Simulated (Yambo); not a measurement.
Yambo run on Cd2TeSe (space group P-4m2, No. 115). The wavefunctions are PBE (stringent potentials; pw.x of Quantum ESPRESSO, ONCV potentials, no spin-orbit coupling) ones on a 2×2×2 mesh (44 occupied bands); a = b = 4.453 Å, c = 6.263 Å, α = β = γ = 90.00°.

Yambo input:

```
rim_cut
gw0
dyson
el_el_corr
HF_and_locXC
cohsex
em1s
RandQpts= 1000000
RandGvec= 1 Ry
EXXRLvcs= 120 Ry
VXCRLvcs= 480 Ry
Chimod= "HARTREE"
% BndsRnXs
 22 | 373 |
%
NGsBlkXs= 12 Ry
% LongDrXs
 1.0 | 1.0 | 1.0 |
%
ExtendOut
% QPkrange
 1 | 1 | 44 | 45 |
%
```

k points by index: 1 = Γ.

The o-*.qp file then holds:

```
#    K-point    Band    Eo [eV]    E [eV]    E-Eo [eV]    Vxc [eV]    Vnlxc [eV]    Sc|Eo [eV]    Re(Z)    Im(Z)
#
    1    44    0.000000    -2.564322    -2.564322    -14.92109    -17.42287    -0.062536    1.000000    0.000000
    1    45    0.524031    -0.914307    -1.438338    -11.63618    -7.614343    -5.460175    1.000000    0.000000
```
(The two width columns are left out.) Convergence of these settings isn't established.

Geometry relaxed with PBEsol.

The structure is a Materials Project entry; no match was found in the copy of COD used, and its stability was not checked.
